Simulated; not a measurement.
CaTiHO2 in space group P4/mmm (No. 123; Ca on 1d, Ti on 1a, O on 2f, H on 1b) at seven volumes, DFT-PBEsol with PAW potentials, shape and atoms relaxed at each. One row is withheld.

| V (Å³/atom) | P (GPa) |
|---|---|
| 9.765 | 15.86 |
| 10.087 | 9.73 |
| 10.409 | 4.48 |
| 10.731 | 0.00 |
| 11.053 | -3.83 |
| 11.375 | -7.10 |
| 11.697 | ? |

### Question
Fit the shown pressures and predict the withheld one.

### Answer
Third-order Birch–Murnaghan: P = (3/2)B₀(x^(7/2) − x^(5/2))[1 + (3/4)(B′ − 4)(x − 1)] with x = (V₀/V)^(2/3). Least squares on the six rows gives V₀ = 10.731 Å³/atom, B₀ = 137.8 GPa, B′ = 4.20. At V = 11.697, x = 0.9442 and P = -9.91 GPa. The run itself gave -9.89 GPa.

The start of the workflow was typed in or built on a structure type; neither database checked (COD, Materials Project) lists it. Whether it is the stable phase at ambient conditions was not checked. The cell was relaxed with PBEsol under the symmetry of its start; its stability against distortions is not shown here. The workflow began spin-polarised and lost its moments. The cell computed holds one magnetic atom, so no antiferromagnetic order was within reach.

Potentials: the earlier of the program's two PAW sets. The files were generated under PBE; for other functionals the program regenerates the frozen cores, and for LDA and PBEsol the local potential too.
